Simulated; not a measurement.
hypothetical InSb (space group P3_121)

```
CELL_PARAMETERS angstrom
      4.58686     0.00000     0.00000
     -2.29343     3.97234     0.00000
      0.00000     0.00000    10.02268
ATOMIC_POSITIONS crystal
  In 0.00000 0.44285 0.16667
  In 0.55715 0.55715 0.50000
  In 0.44285 0.00000 0.83333
  Sb 0.00000 0.46273 0.66667
  Sb 0.53727 0.53727 0.00000
  Sb 0.46273 0.00000 0.33333
```

Grid over V/V₀ and (c/a)/(c/a)₀, subscript 0 meaning the relaxed cell; the conventional c axis lies along z; no internal relaxation.

All values below come from PBEsol (plane waves to 420 eV, PAW, scalar-relativistic). k mesh 12×12×5 (Γ-centred), Fermi-Dirac smearing 0.05 eV. The energy includes the smearing's −TS. As the atoms are clamped, bonds stretch with the cell, which overstates energies and stresses. With partly filled bands, the response to shear is sensitive to the k mesh, so small differences along c/a are uncertain. At this level the bands of this phase overlap by about 0.33 eV. InSb was placed on the given prototype; in this space group it isn't among the measured cells at hand, so it is a hypothetical phase, unless it forms under other conditions; the measured ambient cells at hand have space group No. 216. InSb was relaxed with its symmetry unable to fall. Spin-orbit coupling is left out, though Sb is heavy. The zero of ΔE is the relaxed starting cell.

Task: Estimate the ΔE (eV/atom) for all points of the grid V/V₀ = 0.960, 0.980, 1.000, 1.020, 1.040 by (c/a)/(c/a)₀ = 0.880, 0.940, 1.000, 1.060, 1.120.

Result: ΔE (eV/atom), with V/V₀ across and (c/a)/(c/a)₀ down:

```
(c/a)/(c/a)₀ \ V/V₀  0.960  0.980  1.000  1.020  1.040
-------------------  -----  -----  -----  -----  -----
0.880                0.039  0.033  0.030  0.031  0.036
0.940                0.016  0.010  0.007  0.009  0.013
1.000                0.008  0.002  0.000  0.002  0.007
1.060                0.014  0.009  0.007  0.009  0.015
1.120                0.033  0.028  0.027  0.029  0.035
```

(A scan under strain: stresses follow from slopes of the energy per volume, elastic moduli from its curvatures.)
